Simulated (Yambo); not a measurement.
Yambo run on a free-standing MoTe2 monolayer (symmetry P-6m2, slab cell 16.6 Å high). The wavefunctions are PBE (stringent potentials; Quantum ESPRESSO, PseudoDojo norm-conserving, 107 Ry, without SOC) ones on a 6×6×1 mesh (31 occupied bands); a = 3.4919 Å, b = 3.4919 Å, c = 16.6000 Å, α = 90.00°, β = 90.00°, γ = 120.00°.

Yambo input:

```
rim_cut
gw0
dyson
el_el_corr
HF_and_locXC
ppa
em1d
rim_w
RandQpts= 1000000
RandGvec= 2 Ry
CUTGeo= "slab z"
EXXRLvcs= 106.6 Ry
VXCRLvcs= 426.4 Ry
Chimod= "HARTREE"
% BndsRnXp
 10 | 84 |
%
NGsBlkXp= 8 Ry
% LongDrXp
 1.0 | 1.0 | 0.0 |
%
RandGvecW= 1000 mRy
PPAPntXp= 27.2114 eV
% GbndRnge
 1 | 84 |
%
GTermKind= "BG"
DysSolver= "n"
ExtendOut
% QPkrange
 7 | 7 | 31 | 32 |
%
```

k points by index: 7 = K.

Table of the .qp output:

```
#    K-point    Band    Eo [eV]    E [eV]    E-Eo [eV]    Vxc [eV]    Vnlxc [eV]    Sc|Eo [eV]    Sc|E [eV]    dSc/dw|Eo [eV]    Re(Z)    Im(Z)
#
    7    31    0.000000    0.164987    0.164987    -15.83234    -16.09913    0.495093    0.431779    -10.45614    0.722387    -0.004037
    7    32    1.199216    1.982316    0.783100    -17.03516    -12.89640    -3.045190    -3.355660    -10.78239    0.716182    -0.004193
```
(The two width columns are left out.) Convergence of these settings isn't established.

Geometry relaxed with PBEsol.
